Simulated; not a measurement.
NbCu3Te4 in space group P-43m (No. 215; Nb on 1a, Cu on 3d, Te on 4e) at seven volumes, the unnamed program at the PBEsol level (PAW), the cubic cell held fixed and the atoms relaxed at each. One row is withheld.

```json
[
 {"V (Å³/atom)": "22.849", "P (GPa)": "4.42"},
 {"V (Å³/atom)": "23.603", "P (GPa)": "?"},
 {"V (Å³/atom)": "24.356", "P (GPa)": "1.26"},
 {"V (Å³/atom)": "25.109", "P (GPa)": "0.01"},
 {"V (Å³/atom)": "25.863", "P (GPa)": "-1.01"},
 {"V (Å³/atom)": "26.616", "P (GPa)": "-1.85"},
 {"V (Å³/atom)": "27.369", "P (GPa)": "-2.54"}
]
```

Problem. Fit the shown pressures and predict the withheld one.

Solution. P = (3/2)B₀(x^(7/2) − x^(5/2))[1 + (3/4)(B′ − 4)(x − 1)] with x = (V₀/V)^(2/3). Least squares on the six rows gives V₀ = 25.123 Å³/atom, B₀ = 36.8 GPa, B′ = 4.96. At V = 23.603, x = 1.0425 and P = 2.68 GPa. The run itself gave 2.67 GPa.

The first step of the workflow began from a Materials Project structure, measured or hypothetical; the Crystallography Open Database copy checked does not list it. Whether it is the stable phase at ambient conditions was not checked. The PBEsol relaxation kept the symmetry of its start; whether a distortion lowers the energy is not shown. No spin polarisation was allowed. Spin–orbit coupling is left out wherever it is not named.

Potentials: the later of the program's two PAW sets.
